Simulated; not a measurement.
Problem. Each is relaxed and computed with an electronic-structure code at the PBEsol level (PAW). Which is the only metal?
A) GeMo3, A15 (Cr3Si type)
B) GeSe2, I-42d (Ge on 4a, Se on 8d)
C) ZnCu2GeS4, I-4 (Pearson symbol tI16)
D) LaMoN3, R3c (La on 6a, Mo on 6a, N on 18b)

Solution. A, GeMo3, A15 (Cr3Si type). GeMo3: metal; LaMoN3: gap 1.05 eV (indirect); GeSe2: gap 1.34 eV (indirect); ZnCu2GeS4: gap 0.60 eV (direct). Standing as an ambient phase not checked: GeMo3, A15 (Cr3Si type); LaMoN3, R3c (La on 6a, Mo on 6a, N on 18b); GeSe2, I-42d (Ge on 4a, Se on 8d). All cells were relaxed under the symmetry of their starts (and spin orders); stability against distortions was not tested throughout. Rows with no word on spin ran without spin polarisation. Scalar-relativistic: spin–orbit coupling is off unless named, which matters more the heavier the elements.

Potentials: the later of the program's two PAW sets.
